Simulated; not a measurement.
Cr$_{2}$OTe$_{2}$:
```
Cr2OTe2
1.0
    3.95942     0.00000     0.00000
    0.00000     3.95942     0.00000
    0.00000     0.00000    34.00000
O Cr Te
1 2 2
Cartesian
  0.00000   0.00000  17.00000
  0.00000   1.97971  17.00000
  1.97971   0.00000  17.00000
  1.97971   1.97971  18.90963
  1.97971   1.97971  15.09037
```
The run is spin-polarised; directions of the spins, atom by atom: 0 ↑ ↓ 0 0.
The layer is periodic in x and y and isolated along z.

Relaxed with PBE. Special points in fractions of this cell's reciprocal vectors: M (0.500, 0.500, 0.000); Γ (0.000, 0.000, 0.000); X (0.000, 0.500, 0.000).

Problem. List the band energies nearest the Fermi level at these points for PBE (plane waves, PAW).

Solution. In eV from the Fermi level; about four levels below and three above (degenerate sets whole), none deeper than 8.9 eV; points with the same levels are listed once.

| k | below | above |
|---|---|---|
| M ↑ | -2.81 -1.94 -1.22 -0.46 | 0.04 1.34 1.67 |
| Γ ↑ | -0.88 -0.66 -0.66 -0.15 | 0.75 0.98 1.78 |
| X ↑ | -1.62 -1.58 -0.59 -0.34 | 0.81 0.91 1.42 |
| X ↓ | -2.23 -1.96 -1.91 -1.70 | 0.21 0.34 0.58 |

Space group P4/mmm (V2Se2O-type). The layer was typed in or built on a layer type; whether it exists free-standing was not checked. The PBE relaxation kept the symmetry of its start, as lowered by the spin order; its stability against distortions is not shown here. Magnetic state: antiferromagnetic, chosen from 3 collinear starts compared on coarse meshes (ties went to the first, and starts can fall back to one state), not a proven ground state. No Hubbard U is applied. The compound may be a true metal, but semilocal functionals without U, or a wrong spin order, can also close a gap. Point labels and valley counts follow the cell and symmetry of the run, lower than the named group. Spin–orbit coupling is left out wherever it is not named.

Potentials: the later of the program's two PAW sets.
